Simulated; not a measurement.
B₄C:
```xyz
15
Lattice="2.8084 1.6214 4.0201 -2.8084 1.6214 4.0201 0.0000 -3.2429 4.0201" Properties=species:S:1:pos:R:3 pbc="T T T"
B     -1.3955    -0.8057     7.7249
B      1.3955     0.8057     4.3354
B      1.3955    -0.8057     7.7249
B     -1.3955     0.8057     4.3354
B      0.0000     1.6114     7.7249
B      0.0000    -1.6114     4.3354
B     -0.9091    -0.5249    10.6873
B      0.9091     0.5249     1.3729
B      0.9091    -0.5249    10.6873
B     -0.9091     0.5249     1.3729
B      0.0000     1.0498    10.6873
B      0.0000    -1.0498     1.3729
C      0.0000     0.0000     7.3613
C      0.0000     0.0000     4.6989
C      0.0000     0.0000     6.0301
```

Relaxed with PBEsol. Special points in fractions of this cell's reciprocal vectors: Γ (0.000, 0.000, 0.000); T (0.500, 0.500, 0.500); H2 (0.725, 0.275, 0.500); H0 (0.500, -0.275, 0.275); L (0.500, 0.000, 0.000); S0 (0.388, -0.388, 0.000); S2 (0.612, 0.000, 0.388); F (0.500, 0.000, 0.500).

List the band energies nearest the valence-band maximum at these points for PBEsol (plane waves, PAW).

In eV from the valence-band maximum; about four levels below and three above (degenerate sets whole), none deeper than 8.9 eV; points with the same levels are listed once.

```tsv
k	below	above
Γ	-1.02 -1.02 -0.06 -0.06	2.44 2.44 4.97
T	-1.30 -0.75 -0.75 -0.43	1.80 1.80 4.17
H2	-1.94 -1.44 -1.07 -1.06	1.97 2.19 4.05
L	-1.98 -1.95 -1.04 -0.01	1.47 2.16 4.33
S0	-2.06 -2.01 -0.89 -0.64	1.83 2.24 3.65
F	-1.97 -1.69 -0.64 -0.54	2.18 2.27 3.53
```

Space group R-3m. The workflow started from a Materials Project entry (that database holds measured and hypothetical structures alike); the Crystallography Open Database copy checked does not list it. The cell is an idealised ordering, with B₁₂ icosahedra and C–C–C chains; real boron carbide of this composition has mainly C–B–C chains and carbon within the icosahedra, so its bands differ. Symmetry was held in the PBEsol relaxation; phonons on a q-mesh show no instability.

Potentials: the later of the program's two PAW sets.
